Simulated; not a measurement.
Fields on a plane of hypothetical ZrSe2 (fluorite)

```xyz
3
Lattice="0.0000 3.2984 3.2984 3.2984 0.0000 3.2984 3.2984 3.2984 0.0000" Properties=species:S:1:pos:R:3 pbc="T T T"
Zr     0.0000     0.0000     0.0000
Se     1.6492     1.6492     1.6492
Se     4.9476     4.9476     4.9476
```

The slice is a {100} plane (indices of the conventional cell) through the point (0.750, 0.750, 0.750) (fractional), spanned by u = [100] and v = [0 1 -1] in vectors of this cell: u (4.66 Å) and v (4.66 Å, at 90° to u). It covers one period; positions are fractions (u, v).

Atoms on it: Se at (0.50, 0.50); Se at (0.00, 0.00).

Level of theory: PBE (plane waves to 420 eV, PAW, scalar-relativistic). k mesh 12×12×12. Near the nuclei the fields are pseudised (PAW); where an atom keeps semicore shells as valence, they peak there. The PAW data are the program's earlier set. ZrSe2 is run without spin polarisation. ZrSe2 was placed on the fluorite prototype; in this space group it isn't among the measured cells at hand, so it is a hypothetical phase, unless it forms under other conditions; the measured ambient cells at hand have space group No. 164. ZrSe2 was relaxed with its symmetry unable to fall.

| v \ u | 0.00 | 0.12 | 0.25 | 0.38 | 0.50 | 0.62 | 0.75 | 0.88 |
|---|---|---|---|---|---|---|---|---|
| 0.88 | 0.64 | 0.76 | 0.54 | 0.13 | 0.17 | 0.13 | 0.54 | 0.76 |
| 0.75 | 0.75 | 0.54 | 0.16 | 0.54 | 0.75 | 0.54 | 0.16 | 0.54 |
| 0.62 | 0.17 | 0.13 | 0.54 | 0.76 | 0.64 | 0.76 | 0.54 | 0.13 |
| 0.50 | 0.03 | 0.17 | 0.75 | 0.64 | x | 0.64 | 0.75 | 0.17 |
| 0.38 | 0.17 | 0.13 | 0.54 | 0.76 | 0.64 | 0.76 | 0.54 | 0.13 |
| 0.25 | 0.75 | 0.54 | 0.16 | 0.54 | 0.75 | 0.54 | 0.16 | 0.54 |
| 0.12 | 0.64 | 0.76 | 0.54 | 0.13 | 0.17 | 0.13 | 0.54 | 0.76 |
| 0.00 | x | 0.64 | 0.75 | 0.17 | 0.03 | 0.17 | 0.75 | 0.64 |

Values: electron localisation function (ELF). Points within 0.5 Å of a nucleus are blanked (x), as the pseudised field means little there.

```
|xxxxxxx =#%%%%#####%%%%#= xxxxxx|
|xxxxxxx +#%%%%%###%%%%%#+ xxxxxx|
|xxxxxxx:*%@@@%%%%%%%@@@%*:xxxxxx|
|xxxxxx +#%@@@@%%%%%@@@@%#+ xxxxx|
|xxxxx =*%@@@@@%%%%%@@@@@%*= xxxx|
|xxxx =*%@@@@@@%%%%%@@@@@@%*= xxx|
|   :+*%@@@@@%%#####%%@@@@@%*+:  |
|==+*#%@@@@@%#*+===+*#%@@@@@%#*+=|
|###%%@@@@@%*+:     :+*%@@@@@%%##|
|%%%@@@@@@%*= xxxxxxx =*%@@@@@@%%|
|%%%@@@@@%*= xxxxxxxxx =*%@@@@@%%|
|%%%@@@@%#+ xxxxxxxxxxx +#%@@@@%%|
|%%%%@@@%*:xxxxxxxxxxxxx:*%@@@%%%|
|##%%%%%#+ xxxxxxxxxxxxx +#%%%%%#|
|###%%%%#= xxxxxxxxxxxxx =#%%%%##|
|###%%%%#= xxxxxxxxxxxxx =#%%%%##|
|###%%%%#= xxxxxxxxxxxxx =#%%%%##|
|##%%%%%#+ xxxxxxxxxxxxx +#%%%%%#|
|%%%%@@@%*:xxxxxxxxxxxxx:*%@@@%%%|
|%%%@@@@%#+ xxxxxxxxxxx +#%@@@@%%|
|%%%@@@@@%*= xxxxxxxxx =*%@@@@@%%|
|%%%@@@@@@%*= xxxxxxx =*%@@@@@@%%|
|###%%@@@@@%*+:     :+*%@@@@@%%##|
|==+*#%@@@@@%#*+===+*#%@@@@@%#*+=|
|   :+*%@@@@@%%#####%%@@@@@%*+:  |
|xxxx =*%@@@@@@%%%%%@@@@@@%*= xxx|
|xxxxx =*%@@@@@%%%%%@@@@@%*= xxxx|
|xxxxxx +#%@@@@%%%%%@@@@%#+ xxxxx|
|xxxxxxx:*%@@@%%%%%%%@@@%*:xxxxxx|
|xxxxxxx +#%%%%%###%%%%%#+ xxxxxx|
|xxxxxxx =#%%%%#####%%%%#= xxxxxx|
|xxxxxxx =#%%%%#####%%%%#= xxxxxx|
```
Scale: ten equal steps from -2.00 (start of ' ') to 6.36 (end of '@'), in the order ' .:-=+*#%@'. Values: electrostatic potential energy of an electron, from the cell's mean, in eV. The map has 32 points along u (one character each, u = 0 at the left) and 32 along v (v = 0 in the bottom row). Points within 1 Å of a nucleus are blanked (x), as the pseudised field means little there. Values under -2 eV are set to -2. The zero, the cell's mean, hangs on the PAW cores.
